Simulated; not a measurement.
**Which structure for AcSb?**

Method: PBE, scalar-relativistic; spin polarisation where moments were expected; PAW, 600 eV, Gaussian smearing of 0.05 eV.

9 relaxed cells of AcSb are compared, each from another structure type and at zero pressure. Energies are at 0 K and, with meshes that differ between cells, good to about 5 meV/atom.

**Question.** Rank these starts by the energy of their relaxed cells, lowest first (meV/atom above the lowest).
A. CrB-type
B. PtS-type
C. zincblende
D. CsCl-type
E. NiAs-type
F. rocksalt
G. antiNiAs
H. wurtzite
I. WC-type

**Answer.** F (0), G (101), A (130), E (141), I (212), H (234), D (261), C (499), B (920).

```
     start  final group  ΔE (meV/atom)  V (Å³/atom)                 gap (eV)  B0 (GPa)  unlike neighbours of Ac  their mean distance (Å)
  rocksalt        Fm-3m              0        39.16  semimetal (overlap 0.2)        48                        6                     3.40
  antiNiAs     P6_3/mmc            101        38.91  semimetal (overlap 0.4)        47                        6                     3.39
  CrB-type         Cmcm            130        36.66           ≈0 (semimetal)        46                        7                     3.50
 NiAs-type     P6_3/mmc            141        40.32  semimetal (overlap 0.2)        45                        6                     3.43
   WC-type        P-6m2            212        39.68           ≈0 (semimetal)        44                        6                     3.42
  wurtzite     P6_3/mmc            234        48.18                     0.12        36                        5                     3.34
CsCl-type‡        Pm-3m            261        34.37  semimetal (overlap 0.5)        51                        8                     3.55
zincblende        F-43m            499        53.31                     1.36        30                        4                     3.26
  PtS-type     P4_2/mmc            920        53.44                    metal        31                        4                     3.30
```

Unlike neighbours are counted within 20 % of the shortest unlike distance from the first Ac site.

The lowest is the rocksalt start (final group Fm-3m), 101 meV/atom under the antiNiAs start (final group P6_3/mmc); for scale, kT at 300 K is 26 meV. The bonds lengthen as the coordination of Ac rises (3.28 Å with 4 neighbours, a mean of 2 cells, 3.34 Å with 5 neighbours, 3.41 Å with 6 neighbours, a mean of 4 cells, 3.50 Å with 7 neighbours, 3.55 Å with 8 neighbours), since the same electrons are shared among more bonds, and yet the volume falls (53.4, 48.2, 39.5, 36.7, 34.4 Å³/atom), because higher coordination packs the atoms more densely. Some starts (wurtzite to h-MgO-type) relaxed away from their type, so their rows describe the final cell. The structure decides whether a gap opens: wurtzite (0.12 eV), zincblende (1.36 eV) have one, while PtS-type comes out metallic.

Most of these cells are trial structures from prototypes, so the list needn't hold the true ground state. ‡ The elastic check found it unstable, so the cell may be held only by its symmetry; for metals the mesh of that check is too coarse to be sure. No mark: no distortion tried lowers the energy by 0.5 meV/atom or more (2 in metals), or none was tried. The heavy elements are treated without spin–orbit coupling. Semimetal marks a closed-shell electron count whose filled and empty bands touch or overlap (in eV, over the k-mesh); semilocal functionals overstate such overlaps, so the smaller ones may in fact be gaps. Gaps are (generalised) Kohn–Sham gaps.

All runs used the PAW datasets of the set soft_2.

Wall-clock times with 2 to 4 atoms in the input, where recorded: PBE single point (30 runs), 2.9 s to 3.6 min each; PBE fixed-volume relaxation (42 runs), 18 s to 4.2 min each. They ran on 2 threads of various Arm Neoverse and Intel Xeon processors (where recorded). Each time covers all that its run computed. Some hosts were shared with other jobs. The program was a development build.
